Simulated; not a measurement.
Input:

RuO2:
```cif
data_O4Ru2
_chemical_formula_sum 'Ru2 O4'
_space_group_name_H-M_alt 'P 1'
_space_group_IT_number 1
_cell_length_a 4.46662
_cell_length_b 4.46662
_cell_length_c 3.09313
_cell_angle_alpha 90.000
_cell_angle_beta 90.000
_cell_angle_gamma 90.000
loop_
_space_group_symop_operation_xyz
  'x, y, z'
loop_
_atom_site_label
_atom_site_type_symbol
_atom_site_fract_x
_atom_site_fract_y
_atom_site_fract_z
_atom_site_occupancy
Ru1 Ru 0.50000 0.50000 0.50000 1
Ru2 Ru 0.00000 0.00000 0.00000 1
O1 O 0.80613 0.19387 0.50000 1
O2 O 0.19387 0.80613 0.50000 1
O3 O 0.30613 0.30613 0.00000 1
O4 O 0.69387 0.69387 0.00000 1
```

This is the PBEsol-relaxed structure.

Q: All from plane-wave PAW PBEsol, unless another level is named. Give the electronic character.

A: metallic (no gap).

Q: And the formation energy from the elements (no fitted shifts)?

A: -1.06 eV/atom.

Q: Give the density of states at the Fermi level.

A: 0.58 states/eV per atom (mean over ±0.08 eV).

Q: And the gap with spin–orbit coupling?

A: none (metallic).

Space group P4_2/mnm (rutile). The cell was relaxed with PBEsol under the symmetry of its start; of distortions, only those at the zone centre were tested. No spin polarisation was allowed. The references are the lowest solids computed at this level, not always the standard phases (solids in place of the gases). Scalar-relativistic: spin–orbit coupling is off unless named, which matters more the heavier the elements.

Potentials: the earlier of the program's two PAW sets. The files were generated under PBE; for other functionals the program regenerates the frozen cores, and for LDA and PBEsol the local potential too.
